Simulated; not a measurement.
Consider the following.

InPt₃C (anti-perovskite, Pm-3m), a = b = c = 4.250 Å, α = β = γ = 90.00°.

This is the PBE-relaxed structure.

Task: All from PBE in a plane-wave PAW code, unless another level is named. Predict the electronic character.

Result: metallic (no gap).

Task: What about the formation energy from the elements (no fitted shifts)?

Result: 0.25 eV/atom.

Task: What about the density of states at the Fermi level?

Result: 0.61 states/eV per atom (mean over ±0.08 eV).

Task: What about the gap with spin–orbit coupling?

Result: none (metallic).

The start of the workflow was typed in or built on a structure type; neither database checked (COD, Materials Project) lists it. Its standing as an ambient phase is unchecked. The PBE relaxation kept the symmetry of its start; whether a distortion lowers the energy is not shown. No spin polarisation was allowed. Its formation energy is positive at this level, so the cell may be metastable or incomplete. The references are the lowest solids computed at this level, not always the standard phases. Spin–orbit coupling is left out wherever it is not named.

Potentials: the earlier of the program's two PAW sets.
